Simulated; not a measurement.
A starting guess for CoSi:

```
CELL_PARAMETERS angstrom
      4.40315     0.00000     0.00000
      0.00000     4.40315     0.00000
      0.00000     0.00000     4.40315
ATOMIC_POSITIONS crystal
  Co 0.13652 0.13652 0.13652
  Co 0.63652 0.36348 0.86348
  Co 0.86348 0.63652 0.36348
  Co 0.36348 0.86348 0.63652
  Si 0.84240 0.84240 0.84240
  Si 0.34240 0.65760 0.15760
  Si 0.15760 0.34240 0.65760
  Si 0.65760 0.15760 0.34240
```
Starting moments (μB, in the order of the atoms Co Co Co Co Si Si Si Si): 3.0 3.0 3.0 3.0 0.0 0.0 0.0 0.0.

Q: What pressure and largest force component does DFT-r²SCAN with PAW potentials find here?

A: -1.4 GPa and 0.30 eV/Å.

Q: Cell and atoms are relaxed under the start's symmetry. What changes?

A: The volume shrinks by 1.4 % and the energy changes by -10 meV/atom; space group P2_13. Structure at the end of this first relaxation, on a coarse k-mesh:
```
CELL_PARAMETERS angstrom
      4.38293     0.00000     0.00000
      0.00000     4.38293     0.00000
      0.00000     0.00000     4.38293
ATOMIC_POSITIONS crystal
  Co 0.14565 0.14565 0.14565
  Co 0.64565 0.35435 0.85435
  Co 0.85435 0.64565 0.35435
  Co 0.35435 0.85435 0.64565
  Si 0.84367 0.84367 0.84367
  Si 0.34367 0.65633 0.15633
  Si 0.15633 0.34367 0.65633
  Si 0.65633 0.15633 0.34367
```

The cell was relaxed with r²SCAN under the symmetry of its start. The workflow began spin-polarised and lost its moments.

Potentials: the later of the program's two PAW sets.
